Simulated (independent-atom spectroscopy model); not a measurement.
# Photoelectron survey of CaMoO₄

Material: CaMoO₄, density 4.265 g/cm³ (from a cell in the Crystallography Open Database). Simulated survey. Each area is atoms × Dirac-Hartree-Slater cross section × dipole angular factor (unpolarised light) × TPP-2M mean free path, with flat transmission and tabulated elemental binding energies, so there are no chemical shifts. The TPP-2M gap parameter is set to 0, which shortens the paths if the solid is an insulator. Listed are full shells bound by more than 14 eV, with kinetic energy above 150 eV and area above 1 % of the strongest (a doublet is listed only if both partners pass the cuts on binding and kinetic energy, and then whole if its stronger partner passes 1 %); Auger lines and the 2s levels of N, O and F are left out, and shallow levels are bands in real solids.

Conditions: photon energy 1253.6 eV, 90° between source and analyser.

Peaks as binding energy (eV) (assignment, relative intensity): 25.4 (Ca 3p, 5.8), 35.5 (Mo 4p3/2, 9.1), 37.6 (Mo 4p1/2, 4.7), 44.3 (Ca 3s, 4.0), 63.2 (Mo 4s, 4.7), 227.9 (Mo 3d5/2, 56.5), 231.1 (Mo 3d3/2, 38.9), 346.2 (Ca 2p3/2, 31.2), 349.7 (Ca 2p1/2, 16.0), 394.0 (Mo 3p3/2, 47.8), 411.6 (Mo 3p1/2, 23.6), 438.4 (Ca 2s, 21.6), 506.3 (Mo 3s, 17.6), 532.0 (O 1s, 100.0).
